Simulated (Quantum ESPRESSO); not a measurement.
```yaml
crystal:
  lattice:
    - [6.24589, 3.60607, 2.37085]
    - [-6.24589, 3.60607, 2.37085]
    - [0.00000, -7.21214, 2.37085]
  atoms:
    - { symbol: Si, position: [0.21438, 0.72974, 0.94300] }
    - { symbol: Si, position: [0.78562, 0.27026, 0.05700] }
    - { symbol: Si, position: [0.94300, 0.21438, 0.72974] }
    - { symbol: Si, position: [0.05700, 0.78562, 0.27026] }
    - { symbol: Si, position: [0.72974, 0.94300, 0.21438] }
    - { symbol: Si, position: [0.27026, 0.05700, 0.78562] }
    - { symbol: O, position: [0.53694, 0.22271, 0.97003] }
    - { symbol: O, position: [0.46306, 0.77729, 0.02997] }
    - { symbol: O, position: [0.97003, 0.53694, 0.22271] }
    - { symbol: O, position: [0.02997, 0.46306, 0.77729] }
    - { symbol: O, position: [0.22271, 0.97003, 0.53694] }
    - { symbol: O, position: [0.77729, 0.02997, 0.46306] }
    - { symbol: O, position: [0.83421, 0.15658, 0.19611] }
    - { symbol: O, position: [0.16579, 0.84342, 0.80389] }
    - { symbol: O, position: [0.19611, 0.83421, 0.15658] }
    - { symbol: O, position: [0.80389, 0.16579, 0.84342] }
    - { symbol: O, position: [0.15658, 0.19611, 0.83421] }
    - { symbol: O, position: [0.84342, 0.80389, 0.16579] }
```
The cell comes from the Materials Project (a computed structure). It is SiO2 in R-3; whether this form has been observed was not checked. Stability against distortions was not tested. Forces on the atoms reach 0.17 eV/Å at this level.

A lattice sum over point charges, one formal value an element (Si +4, O -2), with no Sternheimer factor, costs far less than a self-consistent run. Taken along the main axis of each site's self-consistent tensor, it gives:

| site | V along that axis, point charges (a.u.) |
|---|---|
| Si (atoms 1, 2, 3, 4, 5, 6) | 0.027 |
| O1 (atoms 7, 8, 9, 10, 11, 12) | 0.434 |
| O2 (atoms 13, 14, 15, 16, 17, 18) | 0.424 |

Problem. How do the values of a PBE PAW density (pw.x of a modified build of Quantum ESPRESSO, JTH datasets) with the all-electron reconstruction of Petrilli and co-workers compare?

Solution. 
```csv
site,"Vzz, PAW (a.u.)",PAW over point charges
Si,-0.086,-3.2
O1,0.944,2.2
O2,0.932,2.2
```
Along that axis the sign differs on Si.  Cores are frozen. Against all-electron runs on small test molecules, this scheme's |Vzz| missed by −6 % on Si, −2 to +6 % on O.
